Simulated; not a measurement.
In DFT-PBE with PAW potentials, LiBeSb in the hexagonal phase (P6_3mc; Li on 2a, Be on 2b, Sb on 2b) relaxes to a = 4.166 Å, c = 6.770 Å. Its formation energy from the elements is -0.25 eV/atom, with no fitted shifts.

The Kohn–Sham gap is 0.89 eV (indirect). The valence maximum lies at Γ and the conduction minimum at M (3 equivalent valleys). The electron mass is 0.14, 1.5, 1.6 mₑ (principal values). The hole mass is 0.082, 1.4, 1.4 mₑ (principal values).

An equation-of-state fit gives a bulk modulus of 56.0 GPa.

The first step of the workflow began from a Materials Project structure, measured or hypothetical; the Crystallography Open Database files this formula in space group No. 186, but the cells were not matched. Its standing as an ambient phase is unchecked. Symmetry was held in the PBE relaxation; its stability against distortions is not shown here. The references are the lowest solids computed at this level, not always the standard phases. Spin–orbit coupling is left out wherever it is not named.

Potentials: the later of the program's two PAW sets.
